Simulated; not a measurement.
# SnTe: stiffness from a series of strains

```
CELL_PARAMETERS angstrom
0.00000 3.15650 3.15650
3.15650 0.00000 3.15650
3.15650 3.15650 0.00000
ATOMIC_POSITIONS crystal
Sn 0.00000 0.00000 0.00000
Te 0.50000 0.50000 0.50000
```

Atoms are numbered in the order listed.

The cell is COD entry 9008726, as deposited and not checked against the literature; nothing was relaxed.

No spin–orbit coupling, which matters for the heavy atoms here.

These are results of an electronic-structure code, DFT, PBEsol, all-electron LAPW, scalar-relativistic, not measurements.

Settings: a Γ-centred 11×11×11 k mesh, Fermi–Dirac smearing of 0.08 eV, basis error target 0.25 meV/atom, no spin polarisation.

The strain is applied along the Cartesian axes of the cell as listed (the other components stay zero). Fractional coordinates are held (clamped ions).

σ is the change of stress from the unstrained cell, whose pressure is -0.53 GPa (positive in compression); in σ tension is positive, so slopes are stress–strain coefficients at that pressure.

Only quantities that a quadratic follows smoothly over the whole series are listed; rougher ones are left out.

| εxx = εyy | σzz (GPa) | σxx (GPa) |
| --- | --- | --- |
| -0.0200 | -0.09 | -3.00 |
| 0.0000 | 0.00 | 0.00 |
| 0.0100 | 0.04 | 1.23 |
| 0.0200 | 0.09 | 2.31 |

(1) Fit the series and read off the stiffness at zero strain.

(2) One run, at εxx = εyy = -0.0100, is withheld. Predict its row.

Answers

(1) Least-squares fits y = p0 + p1 x + p2 x² to the rows give σzz (GPa): p1 = 4.46, p2 = 4.5; σxx (GPa): p1 = 133, p2 = -850. So 2 C12 = 4 GPa and C11 + C12 = 133 GPa.

(2) The fits give -0.05, -1.42; the run gave -0.04, -1.41.

Time and hardware: 5 timed runs behind this (inputs of 2 atoms) took 18 to 31 s of wall time each (median 20 s), on one thread of Intel Xeon 6975P-C (Granite Rapids) or Intel Xeon Platinum 8488C (Sapphire Rapids). Launch command: `dft run input.yaml --threads 1 --pin off --max-ram 3072MiB --backend cpu --events-out ev --progress --plain --runs-dir out`. The hosts were shared with other jobs. The program was a development build.
